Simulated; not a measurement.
## How far is this LuTi3F from the hull?

Theory: DFT PBE, scalar-relativistic, plane waves, PAW. Settings: cutoff 420 eV, Γ-centred meshes spaced at most about 0.3 Å⁻¹, and about 0.25 Å⁻¹ or finer for metals (2π included), Gaussian smearing. No spin polarisation.

Energies over the elements count from the elements' standard structures at the same level (F₂ as a molecule), with no fitted energy shifts.

These are static total energies at zero pressure.

The competitors are the elements and 4 reference phases of this chemical system (from databases or known types, among them LuF3), relaxed at the same level; some compounds that the Crystallography Open Database lists aren't among them, so the margin is a lower bound.

The candidate was reached from: random cell.

```cif
data_structure
_symmetry_space_group_name_H-M 'P 1'
_symmetry_Int_Tables_number 1
_cell_length_a 4.4021
_cell_length_b 4.4021
_cell_length_c 4.4021
_cell_angle_alpha 90.000
_cell_angle_beta 90.000
_cell_angle_gamma 90.000
_cell_volume 85.30
loop_
_atom_site_label
_atom_site_type_symbol
_atom_site_fract_x
_atom_site_fract_y
_atom_site_fract_z
_atom_site_occupancy
Lu1 Lu 0.50000 0.50000 0.50000 1
Ti1 Ti 0.50000 0.00000 0.00000 1
Ti2 Ti 0.00000 0.50000 0.00000 1
Ti3 Ti 0.00000 0.00000 0.50000 1
F1 F 0.00000 0.00000 0.00000 1
```

Problem. Is it stable, and against what?

Solution. Not stable. Its formation energy is -0.489 eV/atom. The lowest competing mixture at this composition is this:

```tsv
phase	space group	source	share of atoms	ΔE_f (eV/atom)
Lu	-	element	0.1333	0.000
Ti	-	element	0.6000	-0.0055
LuF3	P-3m1 (No. 164)	Materials Project	0.2667	-3.975
```

The lowest database cell of Ti (-0.0055) lies slightly below the reference, hence the non-zero entry.

The mixture lies at -1.063 eV/atom, and the candidate lies at least 0.57 eV/atom above it. The candidate matches no cell in the subsets of the Crystallography Open Database and the Materials Project at hand. A phase this far over the hull is unlikely to be made. It has the antiperovskite type.
